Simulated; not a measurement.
**Zn: a jump of Cd**

Method: DFT PBE, scalar-relativistic, plane waves, PAW. Settings: 420 eV cutoff, 4×4×4 k-mesh, shifted by half a step, Gaussian smearing of 0.10 eV, no spin polarisation.

Host crystal, relaxed:

```yaml
crystal:
  lattice:
    - [2.63231, 0.00000, 0.00000]
    - [-1.31616, 2.27965, 0.00000]
    - [0.00000, 0.00000, 5.11189]
  atoms:
    - { symbol: Zn, position: [0.33333, 0.66667, 0.25000] }
    - { symbol: Zn, position: [0.66667, 0.33333, 0.75000] }
```

In a supercell of 18 host sites, Cd trades places with a neighbouring Zn vacancy, moving 1.94 Å between the relaxed ends. Climbing-image nudged elastic band at fixed cell with images 0 (start) to 6 (end), the path measured over all atoms, converged to 0.05 eV/Å; the order of the saddle wasn't checked, and the small cell leaves errors of about a tenth of an eV.

Supercell rows in host cell vectors: 1 2 -1; 1 -1 -1; -2 -1 -1. Cd was set at (0.333, 0.667, 0.250) of the host cell.

At the relaxed start Cd has 1 Zn at 2.67 Å, 1 Zn at 2.68 Å, 1 Zn at 2.75 Å, 1 Zn at 2.78 Å, 1 Zn at 2.91 Å, 1 Zn at 2.96 Å, 1 Zn at 2.98 Å, 1 Zn at 3.00 Å, 1 Zn at 3.05 Å, 1 Zn at 3.12 Å, 1 Zn at 3.18 Å.

Problem. How high is the barrier, and where does the atom pass?

Solution. 0.16 eV at image 3, where Cd has 1 Zn at 2.73 Å, 1 Zn at 2.80 Å, 2 Zn at 2.87 Å, 1 Zn at 2.88 Å, 1 Zn at 2.94 Å, 2 Zn at 3.02 Å, 2 Zn at 3.09 Å.

Cost: 1 run of about 76 core-minutes, on Intel Xeon Platinum 8488C (Sapphire Rapids) (shared hosts).